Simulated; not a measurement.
NiO:
```yaml
crystal:
  lattice:
    - [1.47384, 0.85092, 4.79310]
    - [-1.47384, 0.85092, 4.79310]
    - [0.00000, -1.70184, 4.79310]
  atoms:
    - { symbol: Ni, position: [0.00000, 0.00000, 0.00000], spin: 1.5 }
    - { symbol: O, position: [0.25000, 0.25000, 0.25000] }
    - { symbol: Ni, position: [0.50000, 0.50000, 0.50000], spin: -1.5 }
    - { symbol: O, position: [0.75000, 0.75000, 0.75000] }
```

Relaxed with r²SCAN. Special points in fractions of this cell's reciprocal vectors: Γ (0.000, 0.000, 0.000); T (0.500, 0.500, 0.500); H2 (0.812, 0.188, 0.500); H0 (0.500, -0.188, 0.188); L (0.500, 0.000, 0.000); S0 (0.344, -0.344, 0.000); S2 (0.656, 0.000, 0.344); F (0.500, 0.000, 0.500).

List the band energies nearest the valence-band maximum at these points for plane-wave PAW r²SCAN.

In eV from the valence-band maximum; about four levels below and three above (degenerate sets whole), none deeper than 8.9 eV; points with the same levels are listed once.

```tsv
k	below	above
Γ ↑	-1.54 -1.54 -0.54 -0.54 -0.39	3.16 3.30 3.30
T ↑	-0.85 -0.85 -0.69 -0.06 -0.06	2.95 2.95 5.84
H2 ↑	-0.69 -0.53 -0.32 -0.25	3.04 3.12 10.13
L ↑	-0.67 -0.39 -0.39 -0.22	2.99 3.05 9.19
S0 ↑	-0.70 -0.56 -0.34 -0.25	3.05 3.12 10.28
F ↑	-0.92 -0.34 -0.29 -0.20	3.41 3.55 7.21
```

Space group R-3m (nearly rock salt). The cell lies within 0.08 Å of space group Fm-3m (rock salt), so the lower symmetry may be a remainder of the relaxation or due to the spin order. Symmetry was held in the r²SCAN relaxation, as lowered by the spin order. Magnetic state: antiferromagnetic, chosen from 3 collinear starts compared on coarse meshes (ties went to the first, and starts can fall back to one state), not a proven ground state. Textbook magnetic order: antiferromagnetic. Other orbital occupations within this spin state were not tried. No Hubbard U is applied. Point labels and valley counts follow the cell and symmetry of the run, lower than the named group.

Potentials: the later of the program's two PAW sets.
